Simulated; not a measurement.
Consider the following.

BaTiO3:
```xyz
5
Lattice="3.9702 0.0000 0.0000 0.0000 3.9702 0.0000 0.0000 0.0000 3.9702" Properties=species:S:1:pos:R:3 pbc="T T T"
Ba     1.9851     1.9851     1.9851
Ti     0.0000     0.0000     0.0000
O      1.9851     0.0000     0.0000
O      0.0000     1.9851     0.0000
O      0.0000     0.0000     1.9851
```

This is the PBEsol-relaxed structure.

Q: All from the unnamed program at the PBEsol level (PAW), unless another level is named. Give the Born charges (a third of the trace).

A: Ba +2.78, Ti +7.34, O -3.37 e.

Q: Give the electronic dielectric constant ε∞ (DFPT).

A: 6.73.

Space group Pm-3m (cubic perovskite). This is a known high-temperature phase of the composition, computed here at zero pressure and temperature. Symmetry was held in the PBEsol relaxation; whether a distortion lowers the energy is not shown. No spin polarisation was allowed. Spin–orbit coupling is left out wherever it is not named.

Potentials: the earlier of the program's two PAW sets. The files were generated under PBE; for other functionals the program regenerates the frozen cores, and for LDA and PBEsol the local potential too.
